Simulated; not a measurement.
Is this LuPb₂ stable against decomposition?

These are results of DFT PBE, scalar-relativistic, plane waves, PAW, not measurements. All cells share a 420 eV cutoff and Γ-centred k meshes spaced at most about 0.3 Å⁻¹ (about 0.25 or finer for metals, 2π included). No spin polarisation.

Formation energies are uncorrected and refer to the elements' standard structures at the same level.

These are static total energies at zero pressure. These runs have no spin–orbit coupling, which can matter for Pb.

The competitors are the elements and 4 reference phases of this chemical system (from databases or known types: Lu5Pb3, Lu6Pb5, LuPb2, LuPb3), relaxed at the same level; other known phases may be missing.

The candidate was reached from: TmSi2 type (P6/mmm).

```
CELL_PARAMETERS angstrom
5.49330 0.00000 0.00000
-2.74665 4.75734 0.00000
0.00000 0.00000 3.41777
ATOMIC_POSITIONS crystal
Lu 0.00000 0.00000 0.00000
Pb 0.33333 0.66667 0.50000
Pb 0.66667 0.33333 0.50000
```

The lowest competing mixture at this composition:

| phase | space group | source | share of atoms | ΔE_f (eV/atom) |
| --- | --- | --- | --- | --- |
| Pb | - | element | 0.3889 | -0.0066 |
| Lu6Pb5 | Ibam (No. 72) | Materials Project | 0.6111 | -0.410 |

The lowest database cell of Pb (-0.0066) lies slightly below the reference, hence the non-zero entry.

Problem. What are the hull's energy here, the candidate's formation energy and its margin?

Solution. The hull lies at -0.253 eV/atom, the weighted sum of the last column. The candidate has -0.070 eV/atom, which is 183 meV/atom above it (184 meV/atom from unrounded values). The candidate matches no cell in the subsets of the Crystallography Open Database and the Materials Project at hand. It is metastable at best. Whether it is a true minimum wasn't tested by phonons. The Crystallography Open Database lists this formula in another space group (No. 139).
